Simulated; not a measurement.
CuSnF$_{6}$:
Space group P-1 (No. 2); a = 5.0233 Å, b = 5.0808 Å, c = 5.4039 Å, α = 63.19°, β = 89.68°, γ = 62.08°

| atom | site | symmetry | x | y | z |
|---|---|---|---|---|---|
| Cu | 1a | -1 | 0.0000 | 0.0000 | 0.0000 |
| Sn | 1f | -1 | 0.5000 | 0.0000 | 0.5000 |
| F | 2i | 1 | 0.2435 | 0.1371 | 0.7518 |
| F | 2i | 1 | 0.4056 | 0.4703 | 0.2645 |
| F | 2i | 1 | 0.1212 | 0.1247 | 0.2484 |
The run is spin-polarised, in the one order tried: ferromagnetic.

Relaxed at zero pressure with r²SCAN in a plane-wave PAW code.

The volume is lowered by 3 % and shape and atoms relax at that volume. What pressure results, and how do the axes share the change?

0.8 GPa; a -1.4 %, b -1.8 %, c -0.3 %; the energy rises by 1 meV/atom.

The gap sampled on the k-mesh is 1.01 eV before. And after?

1.01 eV.

Give the new structure.


Space group P-1 (No. 2); a = 4.9548 Å, b = 4.9897 Å, c = 5.3877 Å, α = 63.53°, β = 89.60°, γ = 62.06°

| atom | site | symmetry | x | y | z |
|---|---|---|---|---|---|
| Cu | 1a | -1 | 0.0000 | 0.0000 | 0.0000 |
| Sn | 1f | -1 | 0.5000 | 0.0000 | 0.5000 |
| F | 2i | 1 | 0.2420 | 0.1478 | 0.7508 |
| F | 2i | 1 | 0.4151 | 0.4722 | 0.2637 |
| F | 2i | 1 | 0.1136 | 0.1334 | 0.2483 |

The phase is kept; no other phase was compared at this pressure.

The workflow started from a Materials Project entry (that database holds measured and hypothetical structures alike); the Crystallography Open Database files this formula in space group No. 2, but the cells were not matched. Whether it is the stable phase at ambient conditions was not checked. The cell was relaxed with r²SCAN under the symmetry of its start; whether a distortion lowers the energy is not shown. The final state is ferromagnetic, the only order run, not a proven ground state. The cell computed holds one magnetic atom, so no antiferromagnetic order was within reach. Other orbital occupations within this spin state were not tried. No Hubbard U is applied. Scalar-relativistic: spin–orbit coupling is off unless named, which matters more the heavier the elements.

Potentials: the later of the program's two PAW sets.
